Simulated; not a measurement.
Consider the following.

YCoSi$_{2}$:
```cif
data_Co4Si8Y4
_chemical_formula_sum 'Y4 Co4 Si8'
_space_group_name_H-M_alt 'Cmcm'
_space_group_IT_number 63
_space_group_name_Hall '-C 2c 2'
_cell_length_a 4.02542
_cell_length_b 16.19361
_cell_length_c 3.95277
_cell_angle_alpha 90.000
_cell_angle_beta 90.000
_cell_angle_gamma 90.000
loop_
_space_group_symop_operation_xyz
  'x, y, z'
  '-x, -y, -z'
  '-x, -y, z+1/2'
  'x, y, -z+1/2'
  'x, -y, -z'
  '-x, y, z'
  '-x, y, -z+1/2'
  'x, -y, z+1/2'
  'x+1/2, y+1/2, z'
  '-x+1/2, -y+1/2, -z'
  '-x+1/2, -y+1/2, z+1/2'
  'x+1/2, y+1/2, -z+1/2'
  'x+1/2, -y+1/2, -z'
  '-x+1/2, y+1/2, z'
  '-x+1/2, y+1/2, -z+1/2'
  'x+1/2, -y+1/2, z+1/2'
loop_
_atom_site_label
_atom_site_type_symbol
_atom_site_symmetry_multiplicity
_atom_site_Wyckoff_symbol
_atom_site_fract_x
_atom_site_fract_y
_atom_site_fract_z
_atom_site_occupancy
Y1 Y 4 c 0.00000 0.10860 0.25000 1
Co1 Co 4 c 0.00000 0.32061 0.25000 1
Si1 Si 4 c 0.00000 0.45666 0.25000 1
Si2 Si 4 c 0.00000 0.24986 0.75000 1
```
(The calculation used a cell of 8 atoms; values per cell refer to that cell.)

This is the r²SCAN-relaxed structure.

All from r²SCAN in a plane-wave PAW code, unless another level is named. Predict the electronic character.

metallic (no gap).

Give the density of states at the Fermi level.

0.45 states/eV per atom (mean over ±0.08 eV).

Predict the formation energy from the elements (no fitted shifts).

-0.76 eV/atom.

The workflow started from a Materials Project entry (that database holds measured and hypothetical structures alike); the Crystallography Open Database copy checked does not list it. Its standing as an ambient phase is unchecked. The r²SCAN relaxation kept the symmetry of its start; whether a distortion lowers the energy is not shown. No spin polarisation was allowed. The references are the lowest solids computed at this level, not always the standard phases. Scalar-relativistic: spin–orbit coupling is off unless named, which matters more the heavier the elements.

Potentials: the later of the program's two PAW sets.
